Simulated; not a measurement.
LuTlTe$_{2}$ in space group R-3m (No. 166; Lu on 3b, Tl on 3a, Te on 6c), PBE (plane waves, PAW), all energies at zero smearing, with the estimated change up to a 700 eV cutoff added, with one set of potentials and settings (totals compare only within such a set). Cell of 4 atoms (1 Lu, 1 Tl, 2 Te): -40140.455 eV.

| element | reference phase | E (eV/atom) |
|---|---|---|
| Lu | P6_3/mmc, 2 atoms in the cell | -14732.4262 |
| Tl | P6_3/mmc, 2 atoms in the cell | -11444.1498 |
| Te | P3_221, 3 atoms in the cell | -6979.9590 |

Formation energy per atom, worked out: (-40140.455 − 1×(-14732.4262) − 1×(-11444.1498) − 2×(-6979.9590))/4 = -0.990 eV/atom (-96 kJ per mol of atoms), at 0 K, without zero-point energy or fitted corrections.

The workflow started from a Materials Project entry (that database holds measured and hypothetical structures alike); the Crystallography Open Database copy checked does not list it. Its standing as an ambient phase is unchecked. Symmetry was held in the PBE relaxation; its stability against distortions is not shown here. The references are the lowest solids computed at this level, not always the standard phases. Spin–orbit coupling is left out wherever it is not named.

Potentials: the later of the program's two PAW sets.
